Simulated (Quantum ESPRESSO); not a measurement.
Field gradients of CsGeBr3 from PBE PAW (JTH datasets; density from pw.x of a modified build of Quantum ESPRESSO, gradients reconstructed from it by a script). The input of pw.x:

```
&CONTROL
  calculation = 'scf'
  prefix = 'x'
  pseudo_dir = './pseudo'
  outdir = './out'
  tprnfor = .true.
/
&SYSTEM
  ibrav = 0
  nat = 5
  ntyp = 3
  ecutwfc = 40
  ecutrho = 160
  occupations = 'fixed'
  nbnd = 26
/
&ELECTRONS
  conv_thr = 1e-11
/
ATOMIC_SPECIES
Cs 132.905 Cs.GGA_PBE-JTH.UPF
Ge 72.630 Ge.GGA_PBE-JTH.UPF
Br 79.904 Br.GGA_PBE-JTH.UPF
CELL_PARAMETERS angstrom
    5.533330000000     0.000000000000     0.000000000000
    0.000000000000     5.533330000000     0.000000000000
    0.000000000000     0.000000000000     5.533330000000
ATOMIC_POSITIONS crystal
Cs     0.000000000000     0.000000000000     0.000000000000
Ge     0.500000000000     0.500000000000     0.500000000000
Br     0.500000000000     0.500000000000     0.000000000000
Br     0.000000000000     0.500000000000     0.500000000000
Br     0.500000000000     0.000000000000     0.500000000000
K_POINTS automatic
4 4 4 0 0 0
```
Geometry: a computed entry of the Materials Project; it was not checked against measured cells. It is CsGeBr3 in Pm-3m; whether this form has been observed was not checked. Stability against distortions was not tested.

Vzz is the sum of three terms, each taken along its main axis: the smooth valence density, the ions (nucleus and frozen core) with the augmentation charges of all other spheres, and the all-electron minus smooth density in the atom's own sphere. The split hangs on the datasets.  Cores are frozen. Against all-electron runs on small test molecules, this scheme's |Vzz| missed by −5 % on Br.

```csv
site,smooth valence density,ions and other spheres,own sphere,Vzz (a.u.)
"Br (atoms 3, 4, 5)",-0.075,0.149,[?],[?]
```

Q: What belongs in the gaps?

A: 
- Br (atoms 3, 4, 5), own sphere: 2.740
- Br (atoms 3, 4, 5), Vzz (a.u.): 2.815
